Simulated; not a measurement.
# Fe₃Co, first-principles data

Fe3Co:
```
CELL_PARAMETERS angstrom
      4.02177     0.00000     0.00000
      0.00000     4.02177     0.00000
      0.00000     0.00000     2.83571
ATOMIC_POSITIONS crystal
  Fe 0.50000 0.50000 0.00000
  Fe 0.50000 0.00000 0.50000
  Fe 0.00000 0.50000 0.50000
  Co 0.00000 0.00000 0.00000
```
The run is spin-polarised; directions of the spins, atom by atom: ↑ ↑ ↑ ↑.

Space group P4/mmm (No. 123); conventional cell a = b = 4.0218 Å, c = 2.8357 Å, α = β = γ = 90.00°.

Method: the unnamed program at the r²SCAN level (PAW). Geometry: relaxed at this level of theory. Other levels are named where they apply.

### Cell and energy

```json
{
 "volume_per_atom": "11.47 Å³",
 "density": "8.20 g/cm³",
 "Formation energy from the elements (no fitted shifts)": "-0.12 eV/atom"
}
```

### Electronic structure

```json
{
 "electronic_character": "metallic (no gap)",
 "Density of states at the Fermi level": "0.31 states/eV per atom (mean over ±0.08 eV)"
}
```

### Magnetism

```json
{
  "magnetic_order": "ferromagnetic",
  "net_moment": "2.45 μB per atom"
}
```

### Mechanics

```json
{
  "Bulk modulus (Birch–Murnaghan fit)": "1960 kbar",
  "Pressure derivative B′": "4.7"
}
```

### Charges

```json
{
  "bader_charges": "Fe -0.01 to +0.13, Co -0.26 e"
}
```

The first step of the workflow began from a Materials Project structure, measured or hypothetical; the Crystallography Open Database copy checked does not list it. Its standing as an ambient phase is unchecked. The cell was relaxed with r²SCAN under the symmetry of its start; whether a distortion lowers the energy is not shown. The final state is ferromagnetic, chosen from 5 collinear starts compared on coarse meshes (ties went to the first, and starts can fall back to one state), not a proven ground state. Other orbital occupations within this spin state were not tried. For itinerant 3d metals, meta-GGAs of the SCAN family and hybrids are commonly reported to give too large moments. Axis ratios of metals converge slowly with the k-mesh, so a and c are less sure than the volume. The references are the lowest solids computed at this level, not always the standard phases.

Potentials: the later of the program's two PAW sets.
